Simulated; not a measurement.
**Ba$_{2}$CuBrO$_{2}$ in the program, relaxation**

Launch command:

```bash
dft run input.yaml --threads 2 --pin off --max-ram 3584MiB --backend cpu --events-out ev --progress --plain --runs-dir out
```

The input file (plane waves):

```yaml
crystal:
  lattice:
    - [2.12962025, -1.22953857, 19.51163947]
    - [-2.12962025, 1.22953857, 9.75581974]
    - [2.12962025, 3.6886157, 0.0]
  atoms:
    - { symbol: Ba, position: [0.2475, 0.7475, 0.5] }
    - { symbol: Ba, position: [0.7475, 0.7475, 0.0] }
    - { symbol: Ba, position: [0.2525, 0.2525, 0.0] }
    - { symbol: Ba, position: [0.7525, 0.2525, 0.5] }
    - { symbol: Cu, position: [0.0, 0.5, 0.5] }
    - { symbol: Cu, position: [0.5, 0.5, 0.0] }
    - { symbol: Br, position: [0.0, 0.0, 0.0] }
    - { symbol: Br, position: [0.5, 0.0, 0.5] }
    - { symbol: O, position: [0.439, 0.439, 0.0] }
    - { symbol: O, position: [0.939, 0.439, 0.5] }
    - { symbol: O, position: [0.061, 0.561, 0.5] }
    - { symbol: O, position: [0.561, 0.561, 0.0] }
  symmetry: { tolerance: 0.0003 }
kpoints:
  mp_grid: { grid: [3, 5, 4], shift: [0, 0, 0] }
magnetization:
  spin_polarized: false
scf:
  occupations: { method: fermi_dirac }
  lower_state_search: "off"
hamiltonian:
  pseudopotentials: { kind: paw }
  xc: lda
basis:
  ecutwfc: 420
  fft_grid_basis: typed
relax:
  max_steps: 80
  cell: { p_target: 0.0 }
  f_tol: 0.03
output:
  forces: true
  stress: true
  eigenvalues: true
  bader: true
  populations: true
  elf: true
  write_potential: true
  volumetric_format: npy
  dos:
    e_range: [-12, 8]
    de: 0.05
    projected: { site_lists: { Ba: [Ba], Br: [Br], Cu: [Cu], O: [O] } }
checkpoint:
  read: saved_state
```

Origin of the cell: a database entry, scaled a little.

The smearing width isn't typed, so it takes its default of 0.1 eV.

The saved state is a converged single point of the same cell.

Steps («new basis» is an SCF on plane waves selected anew at the same cell):

| step | ΔF (meV/atom) | max force component (eV/Å) | P (GPa) | volume (Å³) | SCF iterations | step was |
| --- | --- | --- | --- | --- | --- | --- |
| 1 | 0.0 | 0.221 | -2.67 | 306.54 | 7 | accepted |
| 2 | 18.8 | 1.010 | 3.20 | 279.25 | 9 | rejected |
| 3 | -11.2 | 0.164 | -0.72 | 294.81 | 12 | accepted |
| 4 | -12.5 | 0.087 | -0.01 | 292.30 | 8 | accepted |
| 5 | -12.6 | 0.011 | 0.06 | 291.87 | 6 | accepted |
| 6 | -12.6 | 0.013 | 0.02 | 292.18 | 7 | accepted |
| 7 | -11.2 | 0.012 | -0.07 | 292.18 | 7 | new basis |
| 8 | -11.3 | 0.001 | 0.00 | 291.75 | 8 | accepted |
| 9 | -11.2 | 0.001 | 0.00 | 291.75 | 6 | new basis |

Step 1, with forces in eV/Å:

```xyz
12
Lattice="2.130 -1.230 19.512 -2.130 1.230 9.756 2.130 3.689 0.000" Properties=species:S:1:pos:R:3:forces:R:3 pbc="T T T" step=1
Ba    0.000    2.459   12.122   -0.001    0.001    0.221
Ba    0.000    0.000   21.877   -0.001    0.001    0.221
Ba    0.000    0.000    7.390    0.001   -0.001   -0.221
Ba    2.130    1.230   17.146    0.001   -0.001   -0.221
Cu    0.000    2.459    4.878    0.000    0.000    0.000
Cu    0.000    0.000   14.634    0.000    0.000    0.000
Br    0.000    0.000    0.000    0.000    0.000    0.000
Br    2.130    1.230    9.756    0.000    0.000    0.000
O     0.000    0.000   12.848    0.001   -0.001    0.138
O     2.130    1.230   22.604    0.001   -0.001    0.138
O     0.000    2.459    6.663   -0.001    0.001   -0.138
O     0.000    0.000   16.419   -0.001    0.001   -0.138
```

Step 3, with forces in eV/Å:

```xyz
12
Lattice="2.106 -1.216 19.178 -2.107 1.216 9.589 2.107 3.649 0.000" Properties=species:S:1:pos:R:3:forces:R:3 pbc="T T T" step=3
Ba    0.000    2.433   11.909   -0.001    0.000    0.113
Ba    0.000    0.000   21.498   -0.001    0.000    0.113
Ba    0.000    0.000    7.269    0.001    0.000   -0.113
Ba    2.107    1.216   16.858    0.001    0.000   -0.113
Cu    0.000    2.432    4.795    0.000    0.000    0.000
Cu    0.000    0.000   14.384    0.000    0.000    0.000
Br    0.000    0.000    0.000    0.000    0.000    0.000
Br    2.107    1.216    9.589    0.000    0.000    0.000
O     0.000    0.000   12.608    0.001   -0.001    0.164
O     2.107    1.216   22.197    0.001   -0.001    0.164
O     0.000    2.433    6.570   -0.001    0.001   -0.164
O     0.000    0.000   16.159   -0.001    0.001   -0.164
```

Step 4, with forces in eV/Å:

```xyz
12
Lattice="2.104 -1.215 19.055 -2.105 1.215 9.527 2.104 3.645 0.000" Properties=species:S:1:pos:R:3:forces:R:3 pbc="T T T" step=4
Ba    0.000    2.430   11.856    0.000    0.000   -0.066
Ba   -0.001    0.000   21.383    0.000    0.000   -0.066
Ba    0.000    0.000    7.199    0.000    0.000    0.066
Ba    2.104    1.215   16.726    0.000    0.000    0.066
Cu    0.000    2.430    4.764    0.000    0.000    0.000
Cu    0.000    0.000   14.291    0.000    0.000    0.000
Br    0.000    0.000    0.000    0.000    0.000    0.000
Br    2.104    1.215    9.527    0.000    0.000    0.000
O     0.000    0.000   12.526    0.000    0.000    0.087
O     2.104    1.215   22.053    0.000    0.000    0.087
O    -0.001    2.430    6.529    0.000    0.000   -0.087
O    -0.001    0.000   16.057    0.000    0.000   -0.087
```

Step 9, with forces in eV/Å:

```xyz
12
Lattice="2.104 -1.215 19.006 -2.106 1.216 9.503 2.105 3.646 0.000" Properties=species:S:1:pos:R:3:forces:R:3 pbc="T T T" step=9
Ba   -0.001    2.431   11.817    0.000    0.000    0.000
Ba   -0.001    0.001   21.320    0.000    0.000    0.000
Ba   -0.001    0.000    7.190    0.000    0.000    0.000
Ba    2.104    1.216   16.693    0.000    0.000    0.000
Cu    0.000    2.431    4.752    0.000    0.000    0.000
Cu   -0.001    0.001   14.255    0.000    0.000    0.000
Br    0.000    0.000    0.000    0.000    0.000    0.000
Br    2.104    1.216    9.503    0.000    0.000    0.000
O     0.000    0.000   12.493    0.000    0.000   -0.001
O     2.104    1.216   21.996    0.000    0.000   -0.001
O    -0.001    2.431    6.514    0.000    0.000    0.001
O    -0.002    0.001   16.017    0.000    0.000    0.001
```

```yaml
Free_energy_lowered_by: 11.2 meV/atom
Volume_change: -4.82 %
Final_pressure: 0.00 GPa
Relaxation_steps_listed: 9
Formation_energy_elements_under_the_same_functional_gases_as_molecules_uncorrected: -2.219 eV/atom
Gap_on_the_mesh: 2.28 eV
```

Caveats: the relaxation held the start's symmetry, so the end may be a saddle point.

The run took 5.6 min on 2 threads of AMD EPYC 7R43 64-Core Processor (Zen 3), with other jobs on the host, peak memory 0.99 GiB, from a saved density.
